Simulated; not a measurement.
Is this FeNiB structure a true minimum?

It was relaxed at this level from a Materials Project cell.

Level of theory: DFT PBE, scalar-relativistic, plane waves, PAW. Plane waves to 420 eV, a k mesh through Γ of 12×12×12 on the computed 6-atom cell and Gaussian smearing (0.10 eV); collinear spin from starting moments 1.9 1.9 0.1 0.1 0.0 0.0 μB.

The cell below (6 atoms, space group Fmmm (No. 69)) is relaxed within its symmetry.

```yaml
crystal:
  lattice:
    - [0.00000, 3.52385, 3.60569]
    - [2.10322, 0.00000, 3.60569]
    - [2.10322, 3.52385, 0.00000]
  atoms:
    - { symbol: Fe, position: [0.33172, 0.66828, 0.33172] }
    - { symbol: Fe, position: [0.66828, 0.33172, 0.66828] }
    - { symbol: Ni, position: [0.16825, 0.16825, 0.83175] }
    - { symbol: Ni, position: [0.83175, 0.83175, 0.16825] }
    - { symbol: B, position: [0.75000, 0.75000, 0.75000] }
    - { symbol: B, position: [0.25000, 0.25000, 0.25000] }
```

For the test a repeat of it with 12 atoms (edges 4.10, 4.17, 6.57 Å) was strained at random (σ = 1.5 % a component), the atoms were moved at random (σ = 0.05 Å), and all was relaxed again on a coarse 6×6×4 mesh (in the run’s order of axes) with 0.20 eV smearing, with no symmetry imposed.

The magnetic state reached may not be the lowest.

**Question.** Does it come back?

**Answer.** It returns, within 1 meV/atom of the unmoved cell on that mesh and with the same symmetry when read at 0.1 Å. So it is stable against the distortions that fit this cell and that this random move excites. Modes that don't fit the cell aren't tested.

Wall time of the runs, where recorded: PBE single point (12 atoms), 27 s; PBE cell relaxation (2 runs, 6 to 12 atoms), 61 s to 3.2 min each. They ran on 4 threads of Intel Xeon 6975P-C (Granite Rapids). Launch command: `dft run input.yaml --threads 4 --pin off --max-ram 8192MiB --backend cpu --events-out ev --progress --plain --runs-dir out`. Each time covers all that its run computed. The hosts were shared with other jobs. The program was a development build.
